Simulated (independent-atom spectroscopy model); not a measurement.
Simulated ion backscattering from a thin film (Rutherford cross sections with L'Ecuyer screening, mean atomic weights, no energy loss or resonances); ideal resolution, and atoms about as light as the ion give no peak. Conditions: 2 MeV ⁴He ions, scattering angle 170°.

Q: Which composition gives this spectrum?

```
energy (keV)  relative intensity
        1131                 2.1
        1403                 4.8
        1844               100.0
```

In this model the signal per atom, relative to the largest, is 0.0314 for the peak at 1131, 0.0724 for the peak at 1403, 1.00 for the peak at 1844.

A. Sc₃Si₃Pt
B. Sc₂Si₂Pt₃
C. Sc₄Si₂Pt₇
D. ScSiPt

A: B. Assignments: 1131 Si, 1403 Sc, 1844 Pt. Intensity over signal per atom gives Si 2.1/0.0314 ≈ 67, Sc 4.8/0.0724 ≈ 67, Pt 100.0/1.00 ≈ 100, in the ratio 2 : 2 : 3.
